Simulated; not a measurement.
The relaxed structure here is a generated cell of Ge2Sb2Te5: the first start was made by a random draw of sites in a space group, and the end was not matched to a known phase here, so it may be hypothetical. Known forms of Ge2Sb2Te5 include space group No. 164.

The end point of a relaxation of Ge2Sb2Te5. Space group R32 (No. 155). All values below come from r2SCAN (plane waves to 500 eV, PAW, scalar-relativistic).

```xyz
9
Lattice="4.2883 2.4758 5.5768 -4.2883 2.4758 5.5768 0.0000 -4.9517 5.5768" Properties=species:S:1:pos:R:3 pbc="T T T"
Ge     0.0000     0.0000    11.1827
Ge     0.0000     0.0000     5.5477
Sb     0.0000     0.0000     8.3652
Sb     0.0000     0.0000     0.0000
Te     1.2535     2.4758     5.5768
Te    -2.7709    -0.1524     5.5768
Te     1.5174    -2.3235     5.5768
Te     0.0000     0.0000     2.8351
Te     0.0000     0.0000    13.8953
```

| Property | Value |
|---|---|
| Volume per atom | 39.47 Å³ |
| Band gap | no gap (metallic) |
| Density of states at the Fermi level | about 1.2 states/eV/atom (0.05 eV Fermi–Dirac broadening, 7×7×7 k-mesh) |
| Shortest distances | Ge–Te 2.71 Å; Ge–Sb 2.82 Å; Sb–Te 2.84 Å |
| k-mesh | 7×7×7 |

Band energies at high-symmetry points (eV from the Fermi level; labels of this space group; no spin-orbit coupling), from −5 eV up to 5.0 eV:

| point | energies |
|---|---|
| Γ | -4.96 -4.65 -4.65 -3.43 -3.43 -2.61 -2.61 -1.68 -1.48 -1.15 -1.15 -0.22 -0.22 -0.06 0.27 0.44 0.44 0.85 1.50 1.50 2.12 2.12 3.96 4.14 4.57 |
| T | -4.78 -4.78 -3.62 -3.20 -3.20 -3.09 -2.12 -2.12 -1.61 -0.67 -0.67 -0.58 -0.58 -0.13 -0.13 0.01 0.80 0.92 1.13 1.13 1.90 1.90 1.92 4.83 4.83 |
| H2 | -4.38 -4.31 -3.72 -3.51 -3.32 -2.46 -2.19 -2.10 -2.08 -1.28 -1.09 -0.55 -0.38 -0.32 -0.07 0.09 0.18 0.87 1.42 1.81 1.99 2.38 2.72 4.65 4.73 |
| H0 | -4.38 -4.31 -3.72 -3.51 -3.32 -2.46 -2.19 -2.10 -2.08 -1.28 -1.09 -0.55 -0.38 -0.32 -0.07 0.09 0.18 0.87 1.42 1.81 1.99 2.38 2.72 4.65 4.73 |
| L | -4.09 -4.06 -3.92 -3.84 -3.58 -2.85 -2.08 -2.06 -1.81 -1.22 -1.06 -0.74 -0.35 -0.27 -0.02 0.06 0.46 0.97 1.50 1.65 1.87 2.88 3.55 3.89 4.54 |
| S0 | -4.50 -4.13 -3.87 -3.85 -2.51 -2.50 -2.32 -2.20 -2.17 -1.32 -0.95 -0.78 -0.48 -0.48 -0.25 0.07 0.28 0.56 1.63 1.90 2.64 3.47 3.50 3.85 4.13 4.27 |
| S2 | -4.50 -4.13 -3.87 -3.85 -2.51 -2.50 -2.32 -2.20 -2.17 -1.32 -0.95 -0.78 -0.48 -0.48 -0.25 0.07 0.28 0.56 1.63 1.90 2.64 3.47 3.50 3.85 4.13 4.27 |
| F | -4.43 -4.18 -3.94 -3.94 -2.45 -2.44 -2.32 -2.09 -2.06 -1.43 -0.90 -0.78 -0.48 -0.43 -0.29 0.05 0.24 0.51 1.39 1.63 2.80 3.48 3.79 3.85 4.13 4.69 |

No spin polarisation in the result.

The run could not lose the symmetry of its start: the end is stationary, and may be a saddle point rather than a minimum.
